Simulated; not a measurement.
HfC:
```
CELL_PARAMETERS angstrom
      3.20108     0.00000     0.00000
     -1.60054     2.77221     0.00000
      0.00000     0.00000     2.88826
ATOMIC_POSITIONS crystal
  Hf 0.00000 0.00000 0.00000
  C  0.33333 0.66667 0.50000
```

Relaxed with PBEsol. Special points in fractions of this cell's reciprocal vectors: Γ (0.000, 0.000, 0.000); M (0.500, 0.000, 0.000); K (0.333, 0.333, 0.000); A (0.000, 0.000, 0.500); L (0.500, 0.000, 0.500); H (0.333, 0.333, 0.500).

Q: List the band energies nearest the Fermi level at these points for PBEsol (plane waves, PAW).

A: In eV from the Fermi level; about four levels below and three above (degenerate sets whole), none deeper than 8.9 eV; points with the same levels are listed once.

| k | below | above |
|---|---|---|
| Γ | -1.54 -1.54 -1.18 | 1.81 5.20 6.49 6.49 |
| M | -4.85 -0.84 -0.46 | 0.44 5.72 6.05 |
| K | -8.80 -4.14 -2.74 -0.40 | 2.80 3.29 4.22 |
| A | -8.28 -6.08 -0.34 -0.34 | 2.21 2.21 5.52 5.52 |
| L | -3.95 -2.29 -2.23 | 1.84 6.77 7.38 |
| H | -8.83 -4.67 -3.27 | 0.06 1.70 6.42 |

Space group P-6m2. The start of the workflow was typed in or built on a structure type; neither database checked (COD, Materials Project) lists it. It is not the phase usual at ambient conditions (space group No. 225). Symmetry was held in the PBEsol relaxation; its stability against distortions is not shown here. The run is not spin-polarised. Spin–orbit coupling is left out wherever it is not named.

Potentials: the earlier of the program's two PAW sets. The files were generated under PBE; for other functionals the program regenerates the frozen cores, and for LDA and PBEsol the local potential too.
